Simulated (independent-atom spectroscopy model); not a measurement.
# Electron-excited X-ray lines of ThScFe₆

Material: ThScFe₆, density 8.343 g/cm³ (from a DFT-relaxed cell). Calculated thin-foil intensities (RBEB ionisation, xraylib yields and rates) for an ideal detector. Only a fixed set of main lines is modelled (Kα, Kβ; from Sc Lℓ, Lη, Lα, Lβ1-4,6,15, Lγ1-3; from Gd Mα and Mβ, which are rough), and Siegbahn partners within 80 eV are merged at their weighted mean. Lines under 0.5 % are left out.

Conditions: 100 keV beam, spectrum up to 20 keV.

| energy (keV) | assignment | relative intensity |
| --- | --- | --- |
| 0.348 | Sc Lℓ | 1.8 |
| 0.353 | Sc Lη | 0.90 |
| 0.396 | Sc Lα1,2 | 2.0 |
| 0.400 | Sc Lβ1 | 1.0 |
| 0.468 | Sc Lβ3,4 | 0.55 |
| 0.615 | Fe Lℓ | 8.8 |
| 0.628 | Fe Lη | 2.4 |
| 0.705 | Fe Lα1,2 | 82.9 |
| 0.718 | Fe Lβ1 | 23.6 |
| 0.792 | Fe Lβ3,4 | 4.7 |
| 2.996 | Th Mα1,2 | 31.6 |
| 3.147 | Th Mβ | 18.4 |
| 4.089 | Sc Kα1,2 | 17.5 |
| 4.460 | Sc Kβ1,3 | 2.2 |
| 6.400 | Fe Kα1,2 | 100.0 |
| 7.058 | Fe Kβ1,3 | 13.4 |
| 11.118 | Th Lℓ | 0.75 |
| 12.809 | Th Lα2 | 1.3 |
| 12.968 | Th Lα1 | 11.2 |
| 15.619 | Th Lβ2,15 | 2.6 |
| 15.641 | Th Lβ4 | 0.52 |
| 16.202 | Th Lβ1 | 3.9 |
| 18.980 | Th Lγ1 | 0.86 |

Q: How do the shares of the listed intensity compare with the atomic fractions?

A: Fe: 70.8 % of the intensity, 75.0 % of the atoms; Th: 21.3 % of the intensity, 12.5 % of the atoms; Sc: 7.8 % of the intensity, 12.5 % of the atoms. Ionisation cross sections and fluorescence yields differ from line to line.
